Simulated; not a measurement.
Simulated powder pattern, Mo Kα, λ = 0.71073 Å (kinematic, ideal powder, no thermal factors, no anomalous dispersion; the 30 strongest lines at most, above 1 %, up to 2θ = 45°):

```tsv
2θ (°)	d (Å)	I/Imax (%)
11.77	3.466	100
13.60	3.001	28
19.28	2.122	71
22.65	1.810	57
23.67	1.733	9.0
27.39	1.501	13
29.91	1.377	26
30.70	1.342	13
33.72	1.225	28
35.83	1.155	20
39.13	1.061	8.6
41.00	1.015	19
41.61	1.000	6.5
43.97	0.949	12
```

The pattern belongs to a structure relaxed with PBEsol in a plane-wave PAW code.

The compound is Al2Au.

Give the crystal system and the lattice parameters.

cubic, Fm-3m; a = 6.003 Å.

Symmetry was held in the PBEsol relaxation; of distortions, only those at the zone centre were tested. Spin–orbit coupling is left out wherever it is not named.

Potentials: the later of the program's two PAW sets.
